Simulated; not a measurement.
Each is relaxed and computed with an electronic-structure code at the r²SCAN level (PAW). Which alone has a direct gap?
A. NdO2, C2/m (Nd on 4i, O on 4i, O on 4i)
B. Ta2O5, Pmmn (Ta on 4e, O on 4e, O on 4e, O on 2a)
C. InHO2, Pnnm (In on 2a, H on 2c, O on 4g)
D. AlH3, R-3c (Al on 6b, H on 18e)

C, InHO2, Pnnm (In on 2a, H on 2c, O on 4g). InHO2: gap 2.68 eV (direct); Ta2O5: gap 2.87 eV (indirect); AlH3: gap 3.01 eV (indirect); NdO2: gap 1.89 eV (indirect). Caveat: open 4f shells can settle in a state that is not the lowest. Spin orders computed, not proven ground states: NdO2, C2/m (Nd on 4i, O on 4i, O on 4i) ferromagnetic. Standing as an ambient phase not checked: InHO2, Pnnm (In on 2a, H on 2c, O on 4g); Ta2O5, Pmmn (Ta on 4e, O on 4e, O on 4e, O on 2a); AlH3, R-3c (Al on 6b, H on 18e); NdO2, C2/m (Nd on 4i, O on 4i, O on 4i). All cells were relaxed under the symmetry of their starts (and spin orders); stability against distortions was not tested throughout. Rows with no word on spin ran without spin polarisation. No Hubbard U is applied. Spin–orbit coupling is left out wherever it is not named.

Potentials: the later of the program's two PAW sets.
